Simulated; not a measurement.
Consider the following.

TaS₂:
```yaml
crystal:
  lattice:
    - [3.34063, 0.00000, 0.00000]
    - [-1.67031, 2.89307, 0.00000]
    - [0.00000, 0.00000, 13.95068]
  atoms:
    - { symbol: Ta, position: [0.00000, 0.00000, 0.25000] }
    - { symbol: Ta, position: [0.00000, 0.00000, 0.75000] }
    - { symbol: S, position: [0.33333, 0.66667, 0.13796] }
    - { symbol: S, position: [0.66667, 0.33333, 0.86204] }
    - { symbol: S, position: [0.66667, 0.33333, 0.63796] }
    - { symbol: S, position: [0.33333, 0.66667, 0.36204] }
```

This is the PBE-relaxed structure.

Problem. All from PBE (plane waves, PAW), unless another level is named. Give the electronic character.

Solution. metallic (no gap).

Problem. Next, the formation energy from the elements (no fitted shifts)?

Solution. -1.06 eV/atom.

Problem. And the density of states at the Fermi level?

Solution. 0.81 states/eV per atom (mean over ±0.08 eV).

Space group P6_3/mmc. The workflow started from a Materials Project entry (that database holds measured and hypothetical structures alike); the Crystallography Open Database files this formula in space group No. 194, but the cells were not matched. It is not the phase usual at ambient conditions (space group No. 164). Symmetry was held in the PBE relaxation; its stability against distortions is not shown here. No spin polarisation was allowed. The volume lies over 15 % above that of the usual cell of this phase: another minimum, or an error of the functional. A crystal of weakly bound layers computed without a dispersion correction: the cell and the soft elastic constants depend strongly on that. The references are the lowest solids computed at this level, not always the standard phases. Spin–orbit coupling is left out wherever it is not named.

Potentials: the later of the program's two PAW sets.
